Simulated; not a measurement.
Ta2Al3N5: balancing the decomposition

Computed with DFT PBE, scalar-relativistic, plane waves, PAW. Settings: cutoff 420 eV, Γ-centred meshes spaced at most about 0.3 Å⁻¹, and about 0.25 Å⁻¹ or finer for metals (2π included), Gaussian smearing. No spin polarisation.

Formation energies are uncorrected and refer to the elements' standard structures at the same level (N₂ as a molecule).

All energies are static (0 K, no zero-point motion). Spin–orbit coupling, which can matter for Ta, is left out.

A trial structure of Ta2Al3N5 (reached from: Ta and Al ordered on tungsten carbide sites; relaxed: space group P-6m2 (No. 187), a = 2.899 Å, c = 13.569 Å) has a formation energy of -0.781 eV/atom. At its composition the lowest mixture among the elements and 11 reference phases computed alike (others may be missing) consists of these:

```csv
phase,source,ΔE_f (eV/atom)
AlN (P6_3mc),COD,-1.368
TaN (P-62m),Materials Project,-1.164
```

Q: Write the balanced decomposition and find its energy per atom, per formula unit and per mole of formula units.

A: Balancing Ta, Al and N gives Ta2Al3N5 → 3 AlN + 2 TaN. The left side holds 10 atoms, and the products take 6/10 (AlN) and 4/10 (TaN) of them. The mixture therefore lies at 6/10 × (-1.368) + 4/10 × (-1.164) = -1.286 eV/atom. The reaction energy is -1.286 − (-0.781) = -0.505 eV/atom. Times 10 atoms that is -5.050 eV per Ta2Al3N5, and times 96.485 it is -487 kJ per mole of Ta2Al3N5. Decomposition is downhill, so the trial structure is unstable against this mixture.
